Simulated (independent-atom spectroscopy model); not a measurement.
# Nd₂TiCuO₆: ion backscattering

Material: Nd₂TiCuO₆, density 6.741 g/cm³ (from a DFT-relaxed cell). Simulated ion backscattering from a thin film (Rutherford cross sections with L'Ecuyer screening, mean atomic weights, no energy loss or resonances); ideal resolution, and atoms about as light as the ion give no peak.

Conditions: 0.3 MeV ¹H ions, scattering angle 160°.

```tsv
energy (keV)	assignment	relative intensity	kinematic factor	cross section (b/sr)
234.9	O	5.5	0.7830	0.970
276.5	Ti	6.9	0.9216	7.33
282.1	Cu	12.0	0.9404	12.7
292.0	Nd	100.0	0.9733	53.0
```

Question: How do the shares of the listed intensity compare with the atomic fractions?

Answer: Nd: 80.4 % of the intensity, 20.0 % of the atoms; Cu: 9.6 % of the intensity, 10.0 % of the atoms; Ti: 5.6 % of the intensity, 10.0 % of the atoms; O: 4.4 % of the intensity, 60.0 % of the atoms. The Rutherford cross section grows roughly as Z².
